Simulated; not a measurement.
A trial form of AgI2

Computed with an electronic-structure code, DFT PBE, scalar-relativistic, plane waves, PAW. Cutoff 420 eV, Gaussian smearing, Γ-centred meshes. Cell and atoms relax on a converged mesh. In metals the finer mesh still leaves noise of several meV/atom or more. The steps can't lower the symmetry of their start. No spin polarisation.

The guess for AgI2 was made by a generator: ordered vacancies on the cation sites of rock salt (P4/mmm, No. 123) (occupants of the shared sites, in ratio, Ag: 1, vacant: 1). The dimensions are guesses.

```
CELL_PARAMETERS angstrom
4.39962 0.00000 0.00000
0.00000 4.39962 0.00000
0.00000 0.00000 6.22200
ATOMIC_POSITIONS crystal
Ag 0.00000 0.00000 0.00000
I 0.00000 0.00000 0.50000
I 0.50000 0.50000 0.00000
```

Formation energies are uncorrected and refer to the elements' standard structures at the same level.

**Question.** Describe the relaxed structure.

**Answer.** The symmetry stays P4/mmm (No. 123). The volume per atom shrinks by 15.2 %, from 40.1 to 34.0 Å³. The shortest distance goes from 3.11 Å (Ag–I) to 2.86 Å (Ag–I). Conventional cell: a = 4.223 Å, c = 5.722 Å. Ag has 6 I at 2.86–2.99 Å; I on its first site is surrounded by 2 Ag at 2.86 Å; I on its second site has 4 Ag at 2.99 Å.

```
CELL_PARAMETERS angstrom
4.22346 0.00000 0.00000
0.00000 4.22346 0.00000
0.00000 0.00000 5.72238
ATOMIC_POSITIONS crystal
Ag 0.00000 0.00000 0.00000
I 0.00000 0.00000 0.50000
I 0.50000 0.50000 0.00000
```

**Question.** How does it come out in energy, and is it a metal?

**Answer.**

* Energy over the elements: −0.01 eV/atom
* Gap on the 12×12×8 mesh of the 3-atom cell: 0 eV (a metal)

The formation energy is too near zero to say whether this cell lies below the elements.

The last run used Gaussian smearing of 0.10 eV. For metals, differences of a few meV/atom aren't resolved. Spin–orbit coupling, which can matter for I, is left out. An odd number of electrons in the primitive cell allows no gap without spin; a larger cell or a magnetic state could open one. The cell is a metal run without spin; a magnetic state may lie lower. The reference form of I is held partly by dispersion forces, which this level lacks. A structure relaxed within its symmetry needn't be a true minimum.

Wall times with 3 atoms in the input, where recorded: PBE single point, 2.9 s; PBE cell relaxation (2 runs), 74 to 96 s each. They ran on one thread of Intel Xeon Platinum 8488C (Sapphire Rapids). Launch command: `dft run input.yaml --threads 1 --pin off --max-ram 2048MiB --backend cpu --events-out ev --progress --plain --runs-dir out`. Each time covers all that its run computed. The hosts were shared, so the times are rough. The program was a development build.
